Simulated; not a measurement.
K₂PtCl₄ in space group P4/mmm (No. 123; K on 2e, Pt on 1a, Cl on 4j) at seven volumes, r²SCAN in a plane-wave PAW code, shape and atoms relaxed at each. One row is withheld.

| V (Å³/atom) | P (GPa) | gap on the k-mesh (eV) |
|---|---|---|
| 26.543 | 1.83 | 2.07 |
| 27.418 | 1.10 | 2.11 |
| 28.294 | 0.49 | 2.14 |
| 29.169 | 0.00 | 2.17 |
| 30.044 | -0.41 | 2.19 |
| 30.919 | ? | ? |
| 31.794 | -1.03 | 2.24 |

### Question
Fit the shown pressures and predict the withheld one.

### Answer
P = (3/2)B₀(x^(7/2) − x^(5/2))[1 + (3/4)(B′ − 4)(x − 1)] with x = (V₀/V)^(2/3). Least squares on the six rows gives V₀ = 29.165 Å³/atom, B₀ = 15.1 GPa, B′ = 5.41. At V = 30.919, x = 0.9618 and P = -0.75 GPa. The run itself gave -0.76 GPa.

### Question
Do the same for the gap.

### Answer
A parabola in y = ln(V/V₀) gives E_g = 2.17 + (0.9)y + (-1)y² eV; at y = 0.0584 that is 2.22 eV. The run gave 2.21 eV.

The workflow started from a Materials Project entry (that database holds measured and hypothetical structures alike); the Crystallography Open Database files this formula in space group No. 123, but the cells were not matched. Its standing as an ambient phase is unchecked. The cell was relaxed with r²SCAN under the symmetry of its start; its stability against distortions is not shown here. The run is not spin-polarised. Spin–orbit coupling is left out wherever it is not named.

Potentials: the later of the program's two PAW sets.
